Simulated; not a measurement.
How far is this CoGe2 from the hull?

Method: DFT PBE, scalar-relativistic, plane waves, PAW. Settings: cutoff 420 eV, Γ-centred meshes spaced at most about 0.3 Å⁻¹, and about 0.25 Å⁻¹ or finer for metals (2π included), Gaussian smearing. Spin is collinear in cells that carry moments; the others ran without spin or lost their moments.

The zero of energy is the elements' standard structures at the same level; no fitted shifts are applied.

Temperature and zero-point effects are left out. Another magnetic order may lie lower.

The competitors are the elements and 5 reference phases of this chemical system (from databases or known types: Co2Ge, Co3Ge2, Co4Ge, CoGe, CoGe2), relaxed at the same level; other known phases may be missing.

The candidate was reached from: DyHg2 type (P6/mmm).

```cif
data_structure
_symmetry_space_group_name_H-M 'P 1'
_symmetry_Int_Tables_number 1
_cell_length_a 4.5642
_cell_length_b 4.5642
_cell_length_c 2.6001
_cell_angle_alpha 90.000
_cell_angle_beta 90.000
_cell_angle_gamma 120.000
_cell_volume 46.91
loop_
_atom_site_label
_atom_site_type_symbol
_atom_site_fract_x
_atom_site_fract_y
_atom_site_fract_z
_atom_site_occupancy
Ge1 Ge 0.33333 0.66667 0.50000 1
Ge2 Ge 0.66667 0.33333 0.50000 1
Co1 Co 0.00000 0.00000 0.00000 1
```

Problem. Where does it stand against these competitors?

Solution. Not the lowest form: another structure of the same formula lies lower. Its formation energy is 0.490 eV/atom. The lowest competing phase at this composition is this:

| phase | space group | source | share of atoms | ΔE_f (eV/atom) |
| --- | --- | --- | --- | --- |
| CoGe2 | Cmce (No. 64) | Materials Project | 1.0000 | -0.146 |

The candidate lies 0.64 eV/atom above this phase. The candidate matches no cell in the subsets of the Crystallography Open Database and the Materials Project at hand. The margin is far too high for a likely synthesis. It holds Ge–Ge bonds in all directions (shortest 2.60 Å). It carries parallel moments up to 1.6 μB.
